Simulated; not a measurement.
Notes on RhSe2

```
CELL_PARAMETERS angstrom
3.70010 0.00000 0.00000
0.00000 5.05261 0.00000
0.00000 0.00000 6.00289
ATOMIC_POSITIONS crystal
Rh 0.00000 0.00000 0.00000
Rh 0.50000 0.50000 0.50000
Se 0.00000 0.22000 0.36000
Se 0.50000 0.28000 0.86000
Se 0.00000 0.78000 0.64000
Se 0.50000 0.72000 0.14000
```

Method: PBE, no spin polarisation; PAW, plane waves to 420 eV, 9×7×6 Γ-centred mesh, fermi-dirac occupations (width 0.0566 eV), atoms fixed.

Q: How is the charge shared?

A: Bader charges in e: Rh +0.18, Se -0.09. In the mean Rh gives up most and Se takes most.

Q: Is it stable against the elements?

A: -0.35 eV an atom against the elements' usual phases (free molecules for gases, crystals otherwise, with no correction for O₂ or N₂), so it is bound against them; other compounds may still compete. Relaxing would lower it.

Q: Where is the largest force?

A: The largest is on Se3 (and as large on other atoms): 0.61 eV/Å, components (0.00, -0.13, 0.60). It makes 140° with the line to a nearest neighbour, Rh1 at 2.43 Å, pointing away from it.

Q: What happens at the Fermi level?

A: It is a metal, with about 5.2 states/eV a cell as the mean within 0.25 eV of the Fermi level, mostly Se p (55 %) and Rh d (35 %).

Origin: a known structure type with other elements, at an estimated volume, so it need not be a known compound. Caveats: many states at the Fermi level without spin polarisation, so a magnetic state may lie lower.

Run time: the run behind this (6 atoms in its input) took 1.8 min of wall time on one thread (processor not recorded). The program was a development build.
